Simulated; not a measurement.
CaTiO3 in space group Pnma (No. 62; Ca on 4c, Ti on 4b, O on 4c, O on 8d) at seven volumes, DFT-PBEsol with PAW potentials, shape and atoms relaxed at each. One row is withheld.

| V (Å³/atom) | P (GPa) | gap on the k-mesh (eV) |
|---|---|---|
| 10.022 | 21.38 | 2.57 |
| 10.353 | 13.11 | 2.52 |
| 10.683 | ? | ? |
| 11.013 | -0.01 | 2.43 |
| 11.344 | -5.17 | 2.38 |
| 11.674 | -9.57 | 2.33 |
| 12.005 | -13.32 | 2.25 |

### Question
Fit the shown pressures and predict the withheld one.

### Answer
Third-order Birch–Murnaghan: P = (3/2)B₀(x^(7/2) − x^(5/2))[1 + (3/4)(B′ − 4)(x − 1)] with x = (V₀/V)^(2/3). Least squares on the six rows gives V₀ = 11.013 Å³/atom, B₀ = 185.6 GPa, B′ = 4.25. At V = 10.683, x = 1.0205 and P = 6.02 GPa. The run itself gave 6.04 GPa.

### Question
Do the same for the gap.

### Answer
A parabola in y = ln(V/V₀) gives E_g = 2.43 + (-1.7)y + (-4)y² eV; at y = -0.0304 that is 2.48 eV. The run gave 2.47 eV.

The first step of the workflow began from a Materials Project structure, measured or hypothetical; the Crystallography Open Database files this formula in space group No. 62, but the cells were not matched. Its standing as an ambient phase is unchecked. Symmetry was held in the PBEsol relaxation; whether a distortion lowers the energy is not shown. The run is not spin-polarised.

Potentials: the later of the program's two PAW sets.
